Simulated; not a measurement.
How far is this Zn4S from the hull?

All numbers below come from DFT PBE, scalar-relativistic, plane waves, PAW. Settings: cutoff 420 eV, Γ-centred meshes spaced at most about 0.3 Å⁻¹, and about 0.25 Å⁻¹ or finer for metals (2π included), Gaussian smearing. No spin polarisation.

Energies over the elements count from the elements' standard structures at the same level, with no fitted energy shifts.

These are static total energies at zero pressure. The reference form of S is held partly by dispersion forces, which this level lacks.

The competitors are the elements and 2 reference phases of this chemical system (from databases or known types: ZnS, ZnS2), relaxed at the same level; other known phases may be missing.

The candidate was reached from: random cell.

```
Zn S
1.0
    -2.89990    2.89990    2.89990
     2.89990   -2.89990    2.89990
     2.89990    2.89990   -2.89990
Zn S
4 1
Direct
  0.50000 0.50000 0.50000
  0.00000 0.00000 0.50000
  0.00000 0.50000 0.00000
  0.50000 0.00000 0.00000
  0.00000 0.00000 0.00000
```

The lowest competing mixture at this composition:

```json
{"phase": "Zn", "space group": "-", "source": "element", "share of atoms": "0.6000", "ΔE_f (eV/atom)": "-0.0039"}
{"phase": "ZnS", "space group": "F-43m (No. 216)", "source": "COD", "share of atoms": "0.4000", "ΔE_f (eV/atom)": "-0.822"}
```

The lowest database cell of Zn (-0.0039) lies slightly below the reference, hence the non-zero entry.

Question: What are the hull's energy here, the candidate's formation energy and its margin?

Answer: The hull lies at -0.331 eV/atom, the weighted sum of the last column. The candidate has 0.321 eV/atom, which is 0.65 eV/atom above it. The candidate matches no cell in the subsets of the Crystallography Open Database and the Materials Project at hand. The margin is far too high for a likely synthesis.
